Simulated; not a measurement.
Property card for two-dimensional Ge

Ge:
```
CELL_PARAMETERS angstrom
      5.57318     0.00000     0.00000
      0.00000     5.57318     0.00000
      0.00000     0.00000    31.00000
ATOMIC_POSITIONS crystal
  Ge 0.00000 0.00000 0.50000
  Ge 0.50000 0.50000 0.50000
  Ge 0.15311 0.65311 0.54042
  Ge 0.84689 0.34689 0.54042
  Ge 0.65311 0.84689 0.45958
  Ge 0.34689 0.15311 0.45958
```
Free-standing layer in the xy plane with vacuum along z and no interaction between images.

Method: r²SCAN+D4 (plane waves, PAW). Lattice and atoms are relaxed at this level; other levels are named.

**Structure**

```yaml
In-plane lattice: a = 5.573 Å
distance_between_the_outermost_nuclei: 2.51 Å
```

**Electronic structure**

```yaml
electronic_character: metallic
work_function: 4.76 eV
Gap with spin–orbit coupling: none
```

Space group P-42_1m (buckled pentagonal (penta-graphene)-type). The layer was typed in or built on a layer type; whether it exists free-standing was not checked. Symmetry was held in the r²SCAN+D4 relaxation; whether a distortion lowers the energy is not shown. Scalar-relativistic: spin–orbit coupling is off unless named, which matters more the heavier the elements.

Potentials: the later of the program's two PAW sets.
